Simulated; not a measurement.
Problem. SiO2 in space group P3_121 (No. 152; Si on 3a, O on 6c) is relaxed with PBEsol in a plane-wave PAW code. What lattice parameters of the conventional cell result?

Solution. a = 4.949 Å, c = 5.442 Å.

Problem. Give the free coordinates with the occupied sites.

Solution. In one choice of origin and axes:

| atom | site | symmetry | x | y | z |
|---|---|---|---|---|---|
| Si | 3a | .2. | 0.5296 | 0.5296 | 0.0000 |
| O | 6c | 1 | 0.4125 | 0.2669 | 0.2145 |

Problem. Is it a metal or does it have a gap at this level?

Solution. A gap of 5.72 eV, indirect.

The cell was relaxed with PBEsol under the symmetry of its start.

Potentials: the earlier of the program's two PAW sets. The files were generated under PBE; for other functionals the program regenerates the frozen cores, and for LDA and PBEsol the local potential too.
